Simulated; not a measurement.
Crystals of one structure type (zinc blende) and one family of elements, relaxed and computed with plane-wave PAW PBEsol.

```json
[
 {"crystal": "GaAs", "gap (eV)": "0.42", "ε∞": "14.3"},
 {"crystal": "BP", "gap (eV)": "1.11", "ε∞": "?"},
 {"crystal": "AlAs", "gap (eV)": "1.34", "ε∞": "9.52"},
 {"crystal": "GaP", "gap (eV)": "1.45", "ε∞": "10.6"}
]
```

Task: Fit a straight line to ln ε∞ against ln E_g and predict the withheld value.

Result: Least squares on the 3 shown rows: ln ε∞ = -0.29 × ln E_g + (2.405), with a scatter of 5 %. For BP this gives 10.7. The run itself gave 9.30, outside the scatter. But two parameters fitted to three rows leave one degree of freedom, so the scatter understates the uncertainty of a prediction, and the miss doesn't mark BP as a special case. The slope rests mostly on GaAs, whose gap is direct, while those of the others are indirect.

All cells were relaxed under the symmetry of their starts (and spin orders); stability against distortions was not tested throughout. Spin–orbit coupling is left out wherever it is not named.

Potentials: the later of the program's two PAW sets.
